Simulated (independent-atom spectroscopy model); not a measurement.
**NiSO₄: microprobe k-ratios**

Material: NiSO₄, density 4.012 g/cm³ (from a cell in the Crystallography Open Database). Simulated microprobe data: single-scattering Monte Carlo (8000 tracks, Dirac elastic cross sections, Joy-Luo stopping), k-ratios against notional pure-element standards, absorption on the way out, no fluorescence or Coster-Kronig feeding. H to Be give no line. Absorption of lines under 1 keV comes from tables that are poor there, so their k-ratios are uncertain by tens of per cent; lines near an edge of the matrix are ill-defined too.

Beam 15 keV at normal incidence, take-off angle 40°.

```
 line  mass share (%)  k-ratio  k / mass fraction  escaping fraction  mean depth (nm)
Ni Kα            37.9    0.333               0.88               0.99              280
 S Kα            20.7    0.179               0.86               0.82              420
 O Kα            41.4    0.224               0.54               0.33              480
```

Run: 0.64 s of CPU time on 1 thread of Intel(R) Xeon(R) Processor @ 2.60GHz (shared host), peak memory 0.87 GiB. The time includes the standards where they had not yet been cached.
